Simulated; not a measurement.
Relaxed-ion elastic tensor of Au (diamond, Fd-3m) in GPa (Voigt order), the unnamed program at the PBEsol level (PAW); density 11.95 g/cm³, 27.36 Å³ per atom.

```
 59.8   72.7   72.7    0.0    0.0    0.0
 72.7   59.8   72.7    0.0    0.0    0.0
 72.7   72.7   59.8    0.0    0.0    0.0
  0.0    0.0    0.0  -10.1    0.0    0.0
  0.0    0.0    0.0    0.0  -10.1    0.0
  0.0    0.0    0.0    0.0    0.0  -10.1
```

### Question
Is the crystal mechanically stable?

### Answer
No: the smallest eigenvalue of C is -12.9 GPa.

The start of the workflow was typed in or built on a structure type; neither database checked (COD, Materials Project) lists it. It is not the phase usual at ambient conditions (space group No. 225). The PBEsol relaxation kept the symmetry of its start. At this level the phase is mechanically unstable. As this level gives no gap, shear constants depend on the k-mesh and smearing (Fermi–Dirac, 0.1 eV here). Spin–orbit coupling is left out wherever it is not named.

Potentials: the earlier of the program's two PAW sets. The files were generated under PBE; for other functionals the program regenerates the frozen cores, and for LDA and PBEsol the local potential too.
